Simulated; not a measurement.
A starting guess for CuCl:

```xyz
2
Lattice="3.1307 0.0000 0.0000 0.0000 3.1307 0.0000 0.0000 0.0000 3.1307" Properties=species:S:1:pos:R:3 pbc="T T T"
Cu     0.0000     0.0000     0.0000
Cl     1.5654     1.5654     1.5654
```
Starting moments (μB, in the order of the atoms Cu Cl): 1.0 0.0.

Q: What pressure does the unnamed program at the PBE level (PAW) find here?

A: 4.6 GPa.

Q: Cell and atoms are relaxed under the start's symmetry. What changes?

A: The volume grows by 7.0 % and the energy changes by -14 meV/atom; space group Pm-3m. Structure at the end of this first relaxation, on a coarse k-mesh:
```xyz
2
Lattice="3.2018 0.0000 0.0000 0.0000 3.2018 0.0000 0.0000 0.0000 3.2018" Properties=species:S:1:pos:R:3 pbc="T T T"
Cu     0.0000     0.0000     0.0000
Cl     1.6009     1.6009     1.6009
```

The start of the workflow was typed in or built on a structure type; neither database checked (COD, Materials Project) lists it. It is not the phase usual at ambient conditions (space group No. 216). Symmetry was held in the PBE relaxation; whether a distortion lowers the energy is not shown. The workflow began spin-polarised and lost its moments.

Potentials: the later of the program's two PAW sets.
